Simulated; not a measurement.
Data:

MgTe:
```cif
data_Mg4Te4
_chemical_formula_sum 'Mg4 Te4'
_space_group_name_H-M_alt 'F-43m'
_space_group_IT_number 216
_space_group_name_Hall 'F -4 2 3'
_cell_length_a 6.50939
_cell_length_b 6.50939
_cell_length_c 6.50939
_cell_angle_alpha 90.000
_cell_angle_beta 90.000
_cell_angle_gamma 90.000
loop_
_atom_site_label
_atom_site_type_symbol
_atom_site_symmetry_multiplicity
_atom_site_Wyckoff_symbol
_atom_site_fract_x
_atom_site_fract_y
_atom_site_fract_z
_atom_site_occupancy
Mg1 Mg 4 a 0.00000 0.00000 0.00000 1
Te1 Te 4 d 0.75000 0.75000 0.75000 1
```
(The calculation used a cell of 2 atoms; values per cell refer to that cell.)

This is the PBE-relaxed structure.

Problem. All from plane-wave PAW PBE, unless another level is named. Estimate the formation energy from the elements (no fitted shifts).

Solution. -881 meV/atom.

Problem. Predict the band gap.

Solution. 2.33 eV (direct).

Problem. What about the valence-band maximum?

Solution. at Γ.

The cell was relaxed with PBE under the symmetry of its start. The references are the lowest solids computed at this level, not always the standard phases. Spin–orbit coupling is left out wherever it is not named.

Potentials: the later of the program's two PAW sets.
